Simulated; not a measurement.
N started on a C site in diamond, 64 atoms, charge 0

All numbers below come from an electronic-structure code, DFT, PBEsol, PAW, plane waves.

Command:

```sh
dft run in.yaml --threads 2 --pin off --max-ram 20900MiB --runs-dir r --events-out ev --progress --plain --backend cuda --devices 0, --max-vram 18GiB
```

The input less its lattice and atoms (starting moments on atoms near the defect: 1 μB in all):

```yaml
crystal:
  symmetry: { detect: false }
kpoints:
  mp_grid: { grid: [1, 1, 1], shift: [0.25, 0.25, 0.25] }
hamiltonian:
  xc: pbesol
magnetization:
  spin_polarized: true
scf:
  occupations: { method: fermi_dirac, width: 0.01 }
relax:
  f_tol: 0.03
  max_steps: 80
  escape_saddle: false
  adjacent_minimum: "off"
output:
  forces: true
  eigenvalues: true
  populations: true
```

Start:

```
C N
1.0
     7.10761    0.00000    0.00000
     0.00000    7.10761    0.00000
     0.00000    0.00000    7.10761
C N
63 1
Direct
  0.00441 0.00003 0.00086
  0.00064 0.99844 0.49740
  0.99993 0.50078 0.00148
  0.99678 0.49845 0.50068
  0.49906 0.99780 0.99924
  0.49505 0.00216 0.49689
  0.49743 0.49858 0.99767
  0.12267 0.12676 0.12764
  0.12370 0.12114 0.62597
  0.12196 0.61848 0.12208
  0.12555 0.62058 0.62804
  0.62362 0.12535 0.12190
  0.62501 0.12432 0.62290
  0.62513 0.62631 0.13054
  0.63196 0.62203 0.62126
  0.25216 0.24988 0.99817
  0.24416 0.24935 0.50505
  0.24837 0.75240 0.00283
  0.24642 0.74837 0.50412
  0.74782 0.24853 0.99438
  0.74818 0.25062 0.49808
  0.75165 0.74842 0.99691
  0.75337 0.75041 0.49755
  0.37206 0.38399 0.12665
  0.37511 0.37799 0.62468
  0.37423 0.87516 0.12698
  0.38386 0.87732 0.62616
  0.87348 0.37921 0.12735
  0.87484 0.37957 0.62233
  0.87535 0.87848 0.12588
  0.87362 0.88025 0.62526
  0.24386 0.00011 0.25560
  0.24928 0.99923 0.74821
  0.25189 0.50062 0.24475
  0.25170 0.50291 0.74810
  0.74957 0.00178 0.24777
  0.74993 0.00767 0.74575
  0.74831 0.50030 0.25004
  0.75037 0.50368 0.75362
  0.37122 0.12408 0.37928
  0.37854 0.12460 0.87426
  0.37101 0.62196 0.37454
  0.37835 0.62148 0.87715
  0.87759 0.12288 0.37116
  0.87750 0.13024 0.87353
  0.87474 0.62337 0.37249
  0.87713 0.62577 0.87428
  0.99855 0.25361 0.25155
  0.00432 0.25343 0.75245
  0.99997 0.75143 0.24696
  0.00189 0.75377 0.74860
  0.50231 0.25257 0.25466
  0.50271 0.24939 0.75038
  0.49638 0.75376 0.24937
  0.49985 0.75072 0.74800
  0.12618 0.37665 0.37344
  0.12312 0.37989 0.87283
  0.12662 0.87742 0.37209
  0.12749 0.88027 0.87518
  0.62630 0.37427 0.37407
  0.62609 0.37380 0.87389
  0.62434 0.87253 0.37193
  0.62493 0.87070 0.88055
  0.50019 0.49431 0.49964
```

Steps:

```json
{"step": "start", "energy less the first (eV)": "0.000", "largest force component (eV/Å)": "3.234"}
{"step": "1", "energy less the first (eV)": "-1.634", "largest force component (eV/Å)": "1.589"}
{"step": "2", "energy less the first (eV)": "-2.080", "largest force component (eV/Å)": "2.259"}
{"step": "3", "energy less the first (eV)": "-2.424", "largest force component (eV/Å)": "1.697"}
{"step": "4", "energy less the first (eV)": "-2.642", "largest force component (eV/Å)": "0.546"}
{"step": "5", "energy less the first (eV)": "-2.655", "largest force component (eV/Å)": "0.221"}
{"step": "6", "energy less the first (eV)": "-2.656", "largest force component (eV/Å)": "0.087"}
{"step": "7", "energy less the first (eV)": "-2.657", "largest force component (eV/Å)": "0.014"}
{"step": "8", "energy less the first (eV)": "-2.657", "largest force component (eV/Å)": "0.014"}
```

A structure on the way, about -2.64 eV from the start:

```xyz
64
Lattice="7.1076 0.0000 0.0000 0.0000 7.1076 0.0000 0.0000 0.0000 7.1076" Properties=species:S:1:pos:R:3 pbc="T T T"
C     7.1072    0.0038    7.1047
C     7.0966    0.0104    3.5466
C     7.1011    3.5613    7.0982
C     0.0036    3.5573    3.5533
C     3.5477    0.0104    7.0942
C     3.5522    7.1048    3.5518
C     3.5533    3.5572    0.0010
C     0.8872    0.9022    0.8869
C     0.8954    0.8959    4.4390
C     0.8697    4.4477    0.8678
C     0.8990    4.4474    4.4308
C     4.4416    0.8951    0.8933
C     4.4501    0.8765    4.4490
C     4.4323    4.4485    0.8973
C     4.4599    4.4094    4.4546
C     1.7804    1.7857    7.1064
C     1.7896    1.7867    3.5466
C     1.7709    5.3399    7.0933
C     1.7588    5.3547    3.5259
C     5.3318    1.7773    0.0083
C     5.3467    1.7622    3.5622
C     5.3258    5.3317    7.1067
C     5.3189    5.3187    3.5449
C     2.6653    2.6847    0.8966
C     2.7113    2.6494    4.4478
C     2.6646    6.2457    0.8647
C     2.6656    6.2182    4.4307
C     6.2161    2.6729    0.8963
C     6.2369    2.6660    4.4483
C     6.2121    6.2274    0.8866
C     6.2148    6.2165    4.4394
C     1.7690    0.0138    1.7688
C     1.7785    0.0026    5.3232
C     1.7598    3.5816    1.7565
C     1.7944    3.5629    5.3150
C     5.3249    0.0032    1.7778
C     5.3334    7.1008    5.3298
C     5.3177    3.5629    1.7926
C     5.3501    3.5496    5.3485
C     2.6659    0.8925    2.6651
C     2.6680    0.8914    6.2207
C     2.5238    4.5986    2.5203
C     2.6691    4.4458    6.2147
C     6.2231    0.8918    2.6658
C     6.2228    0.8915    6.2214
C     6.2167    4.4468    2.6660
C     6.2216    4.4463    6.2206
C     0.0010    1.7858    1.7794
C     0.0104    1.7768    5.3307
C     7.0958    5.3399    1.7693
C     0.0025    5.3313    5.3238
C     3.5473    1.7882    1.7893
C     3.5639    1.7612    5.3461
C     3.5272    5.3558    1.7571
C     3.5450    5.3185    5.3159
C     0.8973    2.6825    2.6644
C     0.8972    2.6730    6.2132
C     0.8669    6.2468    2.6609
C     0.8878    6.2271    6.2108
C     4.4486    2.6516    2.7110
C     4.4511    2.6652    6.2340
C     4.4328    6.2179    2.6627
C     4.4406    6.2158    6.2138
N     3.6811    3.4294    3.6755
```

End:

```xyz
64
Lattice="7.1076 0.0000 0.0000 0.0000 7.1076 0.0000 0.0000 0.0000 7.1076" Properties=species:S:1:pos:R:3 pbc="T T T"
C     7.1060    0.0047    7.1042
C     7.0988    0.0100    3.5466
C     7.1014    3.5606    7.0995
C     0.0043    3.5574    3.5514
C     3.5485    0.0100    7.0969
C     3.5525    7.1064    3.5507
C     3.5533    3.5574    0.0025
C     0.8876    0.9018    0.8856
C     0.8966    0.8981    4.4405
C     0.8702    4.4493    0.8683
C     0.8972    4.4490    4.4305
C     4.4424    0.8981    0.8947
C     4.4485    0.8810    4.4468
C     4.4323    4.4490    0.8953
C     4.4582    4.4081    4.4564
C     1.7796    1.7851    7.1071
C     1.7920    1.7905    3.5460
C     1.7715    5.3392    7.0942
C     1.7587    5.3536    3.5272
C     5.3317    1.7786    0.0062
C     5.3482    1.7622    3.5587
C     5.3256    5.3314    7.1068
C     5.3174    5.3178    3.5446
C     2.6656    2.6819    0.8952
C     2.7086    2.6504    4.4576
C     2.6632    6.2446    0.8663
C     2.6642    6.2186    4.4305
C     6.2151    2.6717    0.8952
C     6.2327    2.6659    4.4462
C     6.2128    6.2265    0.8857
C     6.2150    6.2171    4.4402
C     1.7704    0.0138    1.7684
C     1.7790    0.0023    5.3236
C     1.7608    3.5801    1.7589
C     1.7936    3.5623    5.3156
C     5.3254    0.0023    1.7771
C     5.3316    7.1017    5.3298
C     5.3174    3.5623    1.7916
C     5.3483    3.5516    5.3466
C     2.6661    0.8948    2.6642
C     2.6682    0.8909    6.2220
C     2.5319    4.5903    2.5301
C     2.6668    4.4472    6.2155
C     6.2239    0.8909    2.6663
C     6.2220    0.8917    6.2202
C     6.2173    4.4473    2.6649
C     6.2226    4.4463    6.2208
C     0.0014    1.7851    1.7777
C     0.0080    1.7785    5.3299
C     7.0960    5.3392    1.7696
C     0.0011    5.3313    5.3238
C     3.5479    1.7905    1.7902
C     3.5605    1.7622    5.3464
C     3.5291    5.3536    1.7568
C     3.5465    5.3177    5.3156
C     0.8970    2.6818    2.6637
C     0.8971    2.6717    6.2132
C     0.8682    6.2446    2.6613
C     0.8876    6.2265    6.2110
C     4.4595    2.6503    2.7066
C     4.4481    2.6658    6.2309
C     4.4324    6.2186    2.6622
C     4.4421    6.2170    6.2132
N     3.6747    3.4286    3.6727
```

The calculation finished and met its thresholds.


Problem. How much energy did the relaxation gain, and which atom moved most?

Solution. 2.66 eV in 8 steps, from a start with small random displacements; atom 42 (C) moved 0.24 Å, the median atom 0.03 Å (drift of the whole cell removed).

The moment started at 1 μB and ended at 1.0 μB; no other spin state is shown. The one k point has no symmetry partners, which can distort the end along one axis.

A run of the calculation behind this (64 atoms in its input, 2 SCF iterations) took 20 s (wall time) on one NVIDIA H100 GPU, with 2 threads of AMD EPYC 7R13. The host was shared with other jobs. The program was a development build.
